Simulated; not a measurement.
Li:
```cif
data_Li3
_chemical_formula_sum 'Li3'
_space_group_name_H-M_alt 'P 1'
_space_group_IT_number 1
_cell_length_a 7.79795
_cell_length_b 7.79795
_cell_length_c 7.79795
_cell_angle_alpha 22.896
_cell_angle_beta 22.896
_cell_angle_gamma 22.896
loop_
_space_group_symop_operation_xyz
  'x, y, z'
loop_
_atom_site_label
_atom_site_type_symbol
_atom_site_fract_x
_atom_site_fract_y
_atom_site_fract_z
_atom_site_occupancy
Li1 Li 0.77776 0.77776 0.77776 1
Li2 Li 0.22224 0.22224 0.22224 1
Li3 Li 0.00000 0.00000 0.00000 1
```

Relaxed with r²SCAN.

### Question
Decompose the optical modes at the zone centre into irreducible representations, and say which are infrared and Raman allowed.

### Answer
Point group -3m: Γ_opt = A1g + A2u + Eg + Eu. Infrared: A2u, Eu. Raman: A1g, Eg.

### Question
Assign frequencies (DFPT, r²SCAN (plane waves, PAW)).

### Answer
Eg 104, Eu 107, A1g 283, A2u 283 cm⁻¹.

Space group R-3m (9R (Sm type)). The first step of the workflow began from a Materials Project structure, measured or hypothetical; the Crystallography Open Database files this formula in space group No. 166, but the cells were not matched. It is not the phase usual at ambient conditions (space group No. 229). The r²SCAN relaxation kept the symmetry of its start; of distortions, only those at the zone centre were tested. As this level gives no gap, phonon frequencies hold no LO–TO term and depend on the k-mesh and smearing (Fermi–Dirac, 0.1 eV here).

Potentials: the later of the program's two PAW sets.
